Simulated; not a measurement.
An input:

Input:
```yaml
crystal:
  lattice:
    - [-2.1691868563, 2.1691868563, 7.3284462319]
    - [2.1691868563, -2.1691868563, 7.3284462319]
    - [2.1691868563, 2.1691868563, -7.3284462319]
  atoms:
    - { symbol: La, position: [0.6251555606, 0.1251555606, 0.5] }
    - { symbol: La, position: [0.8751555606, 0.8751555606, 0.0] }
    - { symbol: Al, position: [0.4582884672, 0.4582884672, 0.0] }
    - { symbol: Al, position: [0.2082884672, 0.7082884672, 0.5] }
    - { symbol: Si, position: [0.0415559721, 0.5415559721, 0.5] }
    - { symbol: Si, position: [0.2915559721, 0.2915559721, 0.0] }
kpoints:
  mp_grid: { grid: [13, 13, 13] }
  band_path:
    path:
      - [[0.0, 0.0, 0.0], [0.0, 0.0, 0.5], [0.25, 0.25, 0.25], [0.0, 0.5, 0.0], [0.0, 0.0, 0.0], [0.5, 0.5, -0.5], [0.2719033289, 0.7280966711, -0.2719033289]]  # Γ-X-P-N-Γ-M-S
      - [[-0.2719033289, 0.2719033289, 0.2719033289], [0.0, 0.0, 0.0]]  # S_0-Γ
      - [[0.0, 0.0, 0.5], [-0.0438066579, 0.0438066579, 0.5]]  # X-R
      - [[0.5, 0.5, -0.0438066579], [0.5, 0.5, -0.5]]  # G-M
    npoints: 12
hamiltonian:
  xc: r2scan
  pseudopotentials: { kind: paw }
scf:
  n_extra_bands: 12
  convergence: { dr2_threshold: 0.0000000001 }
  occupations: { method: gaussian, width: 0.05 }
checkpoint: { write: metal.run }
output:
  forces: true
  stress: true
  eigenvalues: true
  cutoff_correction: 700 eV
  dos:
    e_range: [-15.0, 12.0]
    de: 0.05
    nscf_kmesh: { grid: [20, 20, 20] }
    projected: { site_lists: { cell: [Al, La, Si] } }
```

### Question
How many symmetry operations and irreducible k-points will the run report?

### Answer
8 operations, 196 of 2197 k-points.

### Question
With a cutoff of 500 eV, how many plane waves at Γ?

### Answer
3499.

It took roughly 8 core-minutes on shared server cores.

Space group I4_1md. The workflow started from a Materials Project entry (that database holds measured and hypothetical structures alike); the Crystallography Open Database copy checked does not list it. With Al and Si taken as one species the cell has the higher symmetry I4_1/amd, so it may be an ordered model of a mixed-site phase. Whether it is the stable phase at ambient conditions was not checked. The cell was relaxed with r²SCAN under the symmetry of its start; whether a distortion lowers the energy is not shown. Spin–orbit coupling is left out wherever it is not named.

Potentials: the later of the program's two PAW sets.

The program is a plane-wave DFT code.
